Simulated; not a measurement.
hypothetical PdGe (rock salt)

```
CELL_PARAMETERS angstrom
      0.00000     2.58298     2.58298
      2.58298     0.00000     2.58298
      2.58298     2.58298     0.00000
ATOMIC_POSITIONS crystal
  Ge 0.00000 0.00000 0.00000
  Pd 0.50000 0.50000 0.50000
```

E(V) scan at fixed shape, V₀ the volume above. Symmetry pins the atoms to their sites.

These are r2SCAN (plane waves to 500 eV, PAW, scalar-relativistic) values and carry that method's errors. k mesh 16×16×16 (Γ-centred), Fermi-Dirac smearing 0.05 eV. E stands for the smeared free energy. Stress and pressure are positive under compression. PdGe is run without spin polarisation. PdGe was placed on the rocksalt prototype; in this space group it isn't among the measured cells at hand, so it is a hypothetical phase, unless it forms under other conditions; the measured ambient cells at hand have space group No. 62. PdGe was relaxed with its symmetry unable to fall. ΔE is measured from the relaxed starting cell. The last digit holds for this mesh only.

```json
[
 {"V (Å³/atom)": "16.199", "ΔE (meV/atom)": "26.3"},
 {"V (Å³/atom)": "16.458", "ΔE (meV/atom)": "withheld"},
 {"V (Å³/atom)": "16.716", "ΔE (meV/atom)": "6.2"},
 {"V (Å³/atom)": "16.975", "ΔE (meV/atom)": "1.5"},
 {"V (Å³/atom)": "17.233", "ΔE (meV/atom)": "0.0"},
 {"V (Å³/atom)": "17.492", "ΔE (meV/atom)": "1.4"},
 {"V (Å³/atom)": "17.750", "ΔE (meV/atom)": "5.5"},
 {"V (Å³/atom)": "18.009", "ΔE (meV/atom)": "11.9"},
 {"V (Å³/atom)": "18.267", "ΔE (meV/atom)": "20.6"}
]
```

Q: Fit a third-order Birch-Murnaghan form (E₀, V₀, B₀, B₀′ free) to the given rows and predict ΔE at V = 16.458.

A: Least squares on the 8 given rows: ΔE = E₀ + (9V₀B₀/16)·y²·[2 + (B₀′ − 4)y], y = (V₀/V)^(2/3) − 1, with V₀ = 17.234 Å³/atom, B₀ = 119.7 GPa (160.2 GPa = 1 eV/Å³; the term in eV is multiplied by 1000), B₀′ = 5.04, E₀ = 0.01 meV/atom; root-mean-square residual 0.02 meV/atom. At 16.458 the fit gives 14.3 meV/atom; the calculation gives 14.4 meV/atom, so the interpolation is off by -0.1 (-0.7 %). For the pressure the fit gives 6.2 GPa against the computed 6.2 GPa.

(A scan under strain: stresses follow from slopes of the energy per volume, elastic moduli from its curvatures.)
